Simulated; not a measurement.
Total density of states per atom from the unnamed program at the PBEsol level (PAW), in 0.25 eV bins, energy from the Fermi level:

```
E (eV)  states/eV/atom
------  --------------
-7.85             0.48
-7.60             0.26
-7.35             0.31
-7.10             0.51
-6.85             0.94
-6.60             0.95
-6.35             0.46
-6.10             0.31
-5.85             0.19
-5.60             0.20
-5.35             0.32
-5.10             0.96
-4.85             1.79
-4.60             1.71
-4.35             0.95
-4.10             1.00
-3.85             1.17
-3.60             1.20
-3.35             1.65
-3.10             1.43
-2.85             1.40
-2.60             1.83
-2.35             1.31
-2.10             0.66
-1.85             0.60
-1.60             0.82
-1.35             0.32
-1.10             0.76
-0.85             0.95
-0.60             0.67
-0.35             0.48
-0.10             0.31
0.15              0.22
0.40              0.36
0.65              0.58
0.90              0.33
1.15              0.24
1.40              0.36
1.65              0.46
1.90              0.58
2.15              0.59
2.40              0.61
2.65              0.38
2.90              0.34
3.15              0.37
3.40              0.43
3.65              0.36
3.90              0.17
4.15              0.11
4.40              0.27
4.65              0.32
```

**Question.** Which compound is it?
A. LaNbN3, cubic perovskite
B. InRu3N, anti-perovskite
C. Al, Fd-3m (Al on 8a, Al on 16d)
D. AlPd3N, anti-perovskite

**Answer.** D, AlPd3N, anti-perovskite. Within 0.5 eV of the Fermi level: Pd 4d 47 %, N 2p 23 %, Al 3p 14 %, Al 3s 10 %, outside the projected shells 6 %. Projections are on Löwdin-orthogonalised atomic valence shells; empty p or d shells of many metals are not among them.

Space group Pm-3m (anti-perovskite). The start of the workflow was typed in or built on a structure type; neither database checked (COD, Materials Project) lists it. Whether it is the stable phase at ambient conditions was not checked. The cell was relaxed with PBEsol under the symmetry of its start. At this level the phase is dynamically unstable (imaginary phonons). The run is not spin-polarised. Spin–orbit coupling is left out wherever it is not named.

Potentials: the earlier of the program's two PAW sets. The files were generated under PBE; for other functionals the program regenerates the frozen cores, and for LDA and PBEsol the local potential too.
